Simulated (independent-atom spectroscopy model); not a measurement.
**TePIr: ion backscattering**

Material: TePIr, density 10.095 g/cm³ (from a DFT-relaxed cell). Simulated ion backscattering from a thin film (Rutherford cross sections with L'Ecuyer screening, mean atomic weights, no energy loss or resonances); ideal resolution, and atoms about as light as the ion give no peak.

Conditions: 2 MeV ⁴He ions, scattering angle 170°.

```
energy (keV)  assignment  relative intensity  kinematic factor  cross section (b/sr)
        1194           P                 3.7            0.5970                 0.286
        1766          Te                45.9            0.8829                  3.52
        1841          Ir               100.0            0.9207                  7.67
```
